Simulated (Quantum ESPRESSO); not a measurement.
Field gradients of BaBr2 from PBE PAW (JTH datasets; density from pw.x of a modified build of Quantum ESPRESSO, gradients reconstructed from it by a script). The input of pw.x:

```
&CONTROL
  calculation = 'scf'
  prefix = 'x'
  pseudo_dir = './pseudo'
  outdir = './out'
  tprnfor = .true.
/
&SYSTEM
  ibrav = 0
  nat = 12
  ntyp = 2
  ecutwfc = 40
  ecutrho = 160
  occupations = 'fixed'
  nbnd = 52
/
&ELECTRONS
  conv_thr = 1e-11
/
ATOMIC_SPECIES
Ba 137.327 Ba.GGA_PBE-JTH.UPF
Br 79.904 Br.GGA_PBE-JTH.UPF
CELL_PARAMETERS angstrom
    8.337820000000     0.000000000000     0.000000000000
    0.000000000000     5.013660000000     0.000000000000
    0.000000000000     0.000000000000    10.043370000000
ATOMIC_POSITIONS crystal
Ba     0.247770000000     0.250000000000     0.883410000000
Ba     0.752230000000     0.750000000000     0.116590000000
Ba     0.252230000000     0.750000000000     0.383410000000
Ba     0.747770000000     0.250000000000     0.616590000000
Br     0.026270000000     0.250000000000     0.169150000000
Br     0.973730000000     0.750000000000     0.830850000000
Br     0.473730000000     0.750000000000     0.669150000000
Br     0.526270000000     0.250000000000     0.330850000000
Br     0.356650000000     0.750000000000     0.071310000000
Br     0.643350000000     0.250000000000     0.928690000000
Br     0.143350000000     0.250000000000     0.571310000000
Br     0.856650000000     0.750000000000     0.428690000000
K_POINTS automatic
3 5 3 0 0 0
```
Geometry: a computed entry of the Materials Project; it was not checked against measured cells. It is BaBr2 in Pnma; whether this form has been observed was not checked. Stability against distortions was not tested.

Vzz is the sum of three terms, each taken along its main axis: the smooth valence density, the ions (nucleus and frozen core) with the augmentation charges of all other spheres, and the all-electron minus smooth density in the atom's own sphere. The split hangs on the datasets.  Cores are frozen. Against all-electron runs on small test molecules, this scheme's |Vzz| missed by −5 % on Br. Ba had no test against all-electron runs. Spin–orbit coupling is left out, a limit on Ba.

| site | smooth valence density | ions and other spheres | own sphere | Vzz (a.u.) |
|---|---|---|---|---|
| Ba (atoms 1, 2, 3, 4) | -0.022 | 0.019 | (withheld) | (withheld) |
| Br1 (atoms 5, 6, 7, 8) | -0.003 | -0.007 | (withheld) | (withheld) |
| Br2 (atoms 9, 10, 11, 12) | -0.014 | 0.025 | (withheld) | (withheld) |

What belongs in the gaps?


- Ba (atoms 1, 2, 3, 4), own sphere: -0.437
- Ba (atoms 1, 2, 3, 4), Vzz (a.u.): -0.441
- Br1 (atoms 5, 6, 7, 8), own sphere: -0.368
- Br1 (atoms 5, 6, 7, 8), Vzz (a.u.): -0.377
- Br2 (atoms 9, 10, 11, 12), own sphere: 0.483
- Br2 (atoms 9, 10, 11, 12), Vzz (a.u.): 0.495
